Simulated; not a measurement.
C₂Si:
```
C2Si
1.0
    4.40911     0.00000     0.00000
    0.00000     4.40911     0.00000
    0.00000     0.00000    29.00000
Si C
2 4
Direct
  0.00000   0.00000   0.50000
  0.50000   0.50000   0.50000
  0.10907   0.60907   0.52283
  0.89093   0.39093   0.52283
  0.60907   0.89093   0.47717
  0.39093   0.10907   0.47717
```
The layer is periodic in x and y and isolated along z.

Relaxed with PBE. Independent particles, no excitons; A = (ω/c) L ε₂ for a thin sheet at normal incidence, 0.1 eV broadening.

Task: Tabulate the absorbance from PBE (plane waves, PAW).

Result: 

| E (eV) | A xx (%) |
|---|---|
| 0.2 | 0.0 |
| 0.4 | 0.0 |
| 0.6 | 0.0 |
| 0.8 | 0.0 |
| 1.0 | 0.0 |
| 1.2 | 0.0 |
| 1.4 | 0.0 |
| 1.6 | 0.0 |
| 1.8 | 0.7 |
| 2.0 | 6.3 |
| 2.2 | 5.5 |
| 2.4 | 4.5 |
| 2.6 | 4.3 |
| 2.8 | 6.3 |
| 3.0 | 12.3 |
| 3.2 | 5.7 |
| 3.4 | 5.7 |
| 3.6 | 7.3 |
| 3.8 | 5.6 |
| 4.0 | 4.7 |
| 4.2 | 4.7 |
| 4.4 | 4.1 |
| 4.6 | 5.3 |
| 4.8 | 5.0 |
| 5.0 | 5.2 |
| 5.2 | 3.8 |
| 5.4 | 4.7 |
| 5.6 | 16.9 |
| 5.8 | 18.9 |
| 6.0 | 9.5 |
| 6.2 | 7.6 |
| 6.4 | 8.2 |
| 6.6 | 8.1 |
| 6.8 | 10.2 |
| 7.0 | 8.5 |
| 7.2 | 9.2 |
| 7.4 | 13.3 |
| 7.6 | 7.1 |
| 7.8 | 8.2 |
| 8.0 | 7.5 |

Space group P-42_1m (buckled pentagonal (penta-graphene)-type). The layer was typed in or built on a layer type; whether it exists free-standing was not checked. Symmetry was held in the PBE relaxation; its stability against distortions is not shown here.

Potentials: the later of the program's two PAW sets.
